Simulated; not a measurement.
A relaxation computed with an electronic-structure code, from input to last step.

```yaml
crystal:
  lattice:
    - [0.0, 0.0, -5.5878364772]
    - [-5.1124207027, -2.9516574689, 0.0]
    - [0.0, 5.9033149378, 0.0]
  atoms:
    - { symbol: Pb, position: [0.500396216, 0.6666666667, 0.6666666667] }
    - { symbol: Pb, position: [0.500396216, 1.0, 0.3333333333] }
    - { symbol: Si, position: [0.500396216, 0.3333333333, 0.0] }
    - { symbol: Si, position: [0.000396216, 0.3333333333, 0.3333333333] }
    - { symbol: Si, position: [0.000396216, 0.6666666667, 0.0] }
    - { symbol: Pb, position: [0.000396216, 0.0, 0.6666666667] }
    - { symbol: C, position: [0.124603784, 0.6666666667, 0.6666666667] }
    - { symbol: C, position: [0.124603784, 1.0, 0.3333333333] }
    - { symbol: C, position: [0.124603784, 0.3333333333, 0.0] }
    - { symbol: C, position: [0.624603784, 0.3333333333, 0.3333333333] }
    - { symbol: C, position: [0.624603784, 0.6666666667, 0.0] }
    - { symbol: C, position: [0.624603784, 0.0, 0.6666666667] }
basis:
  ecutwfc: 500
kpoints:
  mp_grid: { grid: [6, 6, 6] }
hamiltonian:
  xc: r2scan
scf:
  occupations: { method: gaussian, width: 0.1 }
output:
  forces: true
  stress: true
  eigenvalues: true
  write_density: true
  write_potential: true
  elf: true
  volumetric_format: npy
relax:
  adjacent_minimum: "off"
  f_tol: 0.015
  max_steps: 60
  cell: { stress_tol: 0.15 }
```

```bash
dft run input.yaml --threads 2 --pin off --max-ram 5120MiB --backend cpu --events-out ev --progress --plain --runs-dir out
```

Method: DFT r2SCAN, scalar-relativistic, plane waves, PAW.

Of 7 frames 6 are shown, positions in Å and forces in eV/Å; the SCF threshold varies from step to step. Steps run on the plane waves of an earlier cell, with a Pulay correction in the pressure. The basis is chosen afresh for the last frame, the zero of the energies, and at times for earlier ones too; energy and pressure can step there, also at an unchanged geometry. Where two frames share a geometry here, they differ by under 2 meV/atom and 0.3 GPa.

```xyz
12
Lattice="0.0000 0.0000 -5.5878 -5.1124 -2.9517 0.0000 0.0000 5.9033 0.0000" Properties=species:S:1:pos:R:3:forces:R:3 pbc="T T T" step=1 free_energy_over_end_meV_per_atom=447.96 pressure_GPa=5.46
Pb   -3.4083    1.9678   -2.7961    0.2219    0.1295    0.0305
Pb   -5.1124   -0.9839   -2.7961   -0.0012   -0.2570    0.0305
Si   -1.7041   -0.9839   -2.7961   -0.0835    0.0482   -0.5284
Si   -1.7041    0.9839   -0.0022    0.0013   -0.1162    0.1329
Si   -3.4083   -1.9678   -0.0022    0.1013    0.0570    0.1329
Pb    0.0000    3.9355   -0.0022   -0.2334    0.1348    0.5564
C    -3.4083    1.9678   -0.6963    3.9380    2.2787    3.0248
C    -5.1124   -0.9839   -0.6963   -0.0044   -4.5497    3.0248
C    -1.7041   -0.9839   -0.6963   -3.9247    2.2659   -1.7441
C    -1.7041    0.9839   -3.4902    0.0024   -4.5443   -3.1470
C    -3.4083   -1.9678   -3.4902    3.9366    2.2701   -3.1470
C     0.0000    3.9355   -3.4902   -3.9542    2.2830    1.6336
12
Lattice="0.0000 0.0000 -5.6432 -5.1465 -2.9739 0.0000 0.0022 5.9439 0.0000" Properties=species:S:1:pos:R:3:forces:R:3 pbc="T T T" step=2 free_energy_over_end_meV_per_atom=100.59 pressure_GPa=-5.31
Pb   -3.3917    2.0016   -2.8150    0.1137   -0.0124   -0.0844
Pb   -5.1455   -1.0361   -2.8150    0.0676   -0.0923   -0.0844
Si   -1.7466   -0.9733   -2.8292   -0.0174    0.0101   -0.9132
Si   -1.7152    0.9525   -0.0043   -0.0296   -0.0066    0.3295
Si   -3.3987   -1.9634   -0.0043   -0.0091    0.0289    0.3295
Pb   -0.0374    3.9850    0.0040   -0.0812    0.0469    0.0044
C    -3.2965    2.0582   -0.5869    1.6631    0.8805    1.0907
C    -5.1469   -1.1468   -0.5869    0.0690   -1.8806    1.0907
C    -1.8530   -0.9119   -0.7871   -1.4744    0.8512   -0.8023
C    -1.7138    0.8332   -3.6454   -0.0906   -1.9296   -1.0674
C    -3.2948   -1.9050   -3.6454    1.6258    1.0433   -1.0674
C    -0.1303    4.0387   -3.4468   -1.8366    1.0604    1.1743
12
Lattice="-0.0025 0.0014 -5.4437 -5.0179 -2.8837 -0.0015 -0.0116 5.7875 -0.0015" Properties=species:S:1:pos:R:3:forces:R:3 pbc="T T T" step=3 free_energy_over_end_meV_per_atom=27.03 pressure_GPa=8.40
Pb   -3.2969    1.9715   -2.7209   -0.0001   -0.0224    0.0088
Pb   -5.0246   -1.0210   -2.7209    0.0193    0.0113    0.0088
Si   -1.7462   -0.9187   -2.7863   -0.5312    0.3067    1.4473
Si   -1.6695    0.8952    0.0173   -0.1095   -0.0875   -0.6362
Si   -3.2787   -1.8922    0.0173    0.0210    0.1386   -0.6362
Pb   -0.0667    3.8924   -0.0194   -0.0071    0.0041    0.1196
C    -3.0888    2.0686   -0.4690    0.1747    0.0099   -0.1776
C    -5.0046   -1.2497   -0.4690    0.0787   -0.1562   -0.1776
C    -1.9084   -0.8251   -0.8494   -0.4390    0.2535    0.0027
C    -1.6893    0.6826   -3.5972   -0.0523    1.0988    0.1391
C    -3.1045   -1.7687   -3.5972   -0.9777   -0.5041    0.1391
C    -0.2843    4.0180   -3.2343    1.8237   -1.0529   -0.2375
12
Lattice="0.0023 -0.0013 -5.5443 -5.0849 -2.9187 0.0014 -0.0148 5.8630 0.0014" Properties=species:S:1:pos:R:3:forces:R:3 pbc="T T T" step=4 free_energy_over_end_meV_per_atom=0.58 pressure_GPa=-0.12
Pb   -3.3170    1.9897   -2.7661   -0.0027    0.0502    0.0494
Pb   -5.0717   -1.0495   -2.7661   -0.0449   -0.0227    0.0494
Si   -1.7559   -0.9377   -2.8087   -0.0496    0.0287   -0.0673
Si   -1.7114    0.9164    0.0026    0.0481    0.0682   -0.0312
Si   -3.3393   -1.9033    0.0026   -0.0350   -0.0758   -0.0312
Pb   -0.0858    3.9525    0.0055    0.0886   -0.0511   -0.0663
C    -3.1264    2.1172   -0.4932    0.0022   -0.0419   -0.0309
C    -5.0868   -1.2783   -0.4932    0.0374    0.0191   -0.0309
C    -1.9853   -0.8053   -0.8656    0.0833   -0.0481    0.0793
C    -1.7008    0.7207   -3.6579    0.0028   -0.1112   -0.0191
C    -3.1646   -1.8146   -3.6579    0.0977    0.0532   -0.0191
C    -0.2146    4.0269   -3.2791   -0.2278    0.1315    0.1178
12
Lattice="-0.0009 0.0005 -5.5435 -5.0852 -2.9301 -0.0006 -0.0050 5.8689 -0.0006" Properties=species:S:1:pos:R:3:forces:R:3 pbc="T T T" step=5 free_energy_over_end_meV_per_atom=0.00 pressure_GPa=-0.04
Pb   -3.3231    1.9963   -2.7683    0.0022   -0.0026   -0.0012
Pb   -5.0837   -1.0533   -2.7683    0.0034   -0.0006   -0.0012
Si   -1.7688   -0.9341   -2.8084   -0.0210    0.0121    0.0191
Si   -1.6991    0.9136   -0.0004    0.0021   -0.0317    0.0008
Si   -3.3341   -1.9184   -0.0004    0.0285    0.0141    0.0008
Pb   -0.0618    3.9464    0.0032   -0.0242    0.0140    0.0063
C    -3.1126    2.1094   -0.4990   -0.0050   -0.0037   -0.0041
C    -5.0765   -1.2922   -0.4990    0.0007    0.0062   -0.0041
C    -1.9739   -0.8157   -0.8595    0.0130   -0.0075    0.0064
C    -1.7066    0.7192   -3.6598   -0.0115   -0.0047   -0.0081
C    -3.1695   -1.8147   -3.6598   -0.0016    0.0123   -0.0081
C    -0.2248    4.0405   -3.2741    0.0133   -0.0077   -0.0065
12
Lattice="-0.0030 0.0017 -5.5442 -5.0840 -2.9266 -0.0018 -0.0075 5.8661 -0.0018" Properties=species:S:1:pos:R:3:forces:R:3 pbc="T T T" step=7 free_energy_over_end_meV_per_atom=0.00 pressure_GPa=0.00
Pb   -3.3254    1.9977   -2.7703    0.0011    0.0005    0.0002
Pb   -5.0849   -1.0499   -2.7703    0.0001   -0.0012    0.0002
Si   -1.7704   -0.9318   -2.8084   -0.0010    0.0006   -0.0007
Si   -1.6989    0.9125   -0.0014    0.0023   -0.0053   -0.0017
Si   -3.3318   -1.9158   -0.0014    0.0057    0.0006   -0.0017
Pb   -0.0650    3.9454    0.0033    0.0009   -0.0005    0.0009
C    -3.1133    2.1083   -0.5009   -0.0020    0.0056   -0.0007
C    -5.0747   -1.2889   -0.5009   -0.0059   -0.0011   -0.0007
C    -1.9719   -0.8155   -0.8601   -0.0011    0.0006    0.0043
C    -1.7096    0.7203   -3.6615   -0.0001   -0.0005   -0.0001
C    -3.1708   -1.8105   -3.6615    0.0004    0.0003   -0.0001
C    -0.2284    4.0397   -3.2757   -0.0005    0.0003    0.0000
```

Time: 3.7 min on 2 threads of Intel(R) Xeon(R) 6975P-C (Granite Rapids), with other jobs on the host, peak memory 1.2 GiB.

Spin–orbit coupling is left out, which can shift energies with elements as heavy as these.